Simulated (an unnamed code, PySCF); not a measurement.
## F2S (SMILES FSF): values from several kinds of calculation

```json
[
 {"quantity": "dipole moment", "value": "1.03 D", "level": "B3LYP/def2-TZVPD, PySCF", "conditions": "[1]"},
 {"quantity": "dipole moment", "value": "1.33 D", "level": "HF/def2-TZVPD, PySCF", "conditions": "[1]"},
 {"quantity": "dipole moment", "value": "0.86 D", "level": "PBE/def2-TZVPD, PySCF", "conditions": "[2]"},
 {"quantity": "dipole moment", "value": "0.90 D", "level": "r2SCAN/def2-TZVPD, PySCF", "conditions": "[2]"},
 {"quantity": "highest occupied level", "value": "-7.08 eV", "level": "B3LYP/def2-TZVPD, PySCF", "conditions": "[1]"},
 {"quantity": "highest occupied level", "value": "-10.86 eV", "level": "HF/def2-TZVPD, PySCF", "conditions": "[1]"},
 {"quantity": "highest occupied level", "value": "-5.85 eV", "level": "PBE/def2-TZVPD, PySCF", "conditions": "[2]"},
 {"quantity": "highest occupied level", "value": "-6.12 eV", "level": "r2SCAN/def2-TZVPD, PySCF", "conditions": "[2]"},
 {"quantity": "mean static polarisability", "value": "24.2 bohr³", "level": "B3LYP/def2-TZVPD, PySCF", "conditions": "[1]"},
 {"quantity": "mean static polarisability", "value": "22.0 bohr³", "level": "HF/def2-TZVPD, PySCF", "conditions": "[1]"},
 {"quantity": "mean static polarisability", "value": "25.3 bohr³", "level": "PBE/def2-TZVPD, PySCF", "conditions": "[2]"},
 {"quantity": "mean static polarisability", "value": "24.4 bohr³", "level": "r2SCAN/def2-TZVPD, PySCF", "conditions": "[2]"},
 {"quantity": "orbital gap", "value": "4.91 eV", "level": "B3LYP/def2-TZVPD, PySCF", "conditions": "[1]"},
 {"quantity": "orbital gap", "value": "12.18 eV", "level": "HF/def2-TZVPD, PySCF", "conditions": "[1]"},
 {"quantity": "orbital gap", "value": "2.83 eV", "level": "PBE/def2-TZVPD, PySCF", "conditions": "[2]"},
 {"quantity": "orbital gap", "value": "3.35 eV", "level": "r2SCAN/def2-TZVPD, PySCF", "conditions": "[2]"},
 {"quantity": "atomisation energy", "value": "177.0 kcal/mol", "level": "CCSD(T)/CBS(cc-pV(Q+d)Z,cc-pV(5+d)Z) + [CCSDT(Q) - CCSD(T)]/cc-pV(T+d)Z + core + X2C, the unnamed code", "conditions": "[3]"},
 {"quantity": "atomisation energy De", "value": "175.5 kcal/mol", "level": "CCSD(T)/CBS(cc-pV(T+d)Z,cc-pV(Q+d)Z), the unnamed code", "conditions": "[4]"},
 {"quantity": "dipole moment", "value": "1.05 D", "level": "measured (NIST CCCBDB, as tabulated in the package chemicals)", "conditions": "[5]"},
 {"quantity": "vertical ionisation energy (to the doublet)", "value": "10.46 eV", "level": "RI-MP2/CBS(aug-cc-pV(T+d)Z,aug-cc-pV(Q+d)Z)+[CCSD(T)-MP2]/aug-cc-pV(T+d)Z, the unnamed code", "conditions": "[4]"}
]
```

[1] gas phase, geometry ωB97X-D3(BJ)/def2-TZVP. [2] gas phase, geometry r2SCAN-D4/def2-TZVP. [3] electronic, to ground-state atoms. No spin-orbit coupling. [4] geometry B3LYP-D3(BJ)/def2-TZVP (unnamed code). Frozen core, no spin-orbit coupling. [5] gas phase.

Levels differ between rows, so values are not all on one footing.
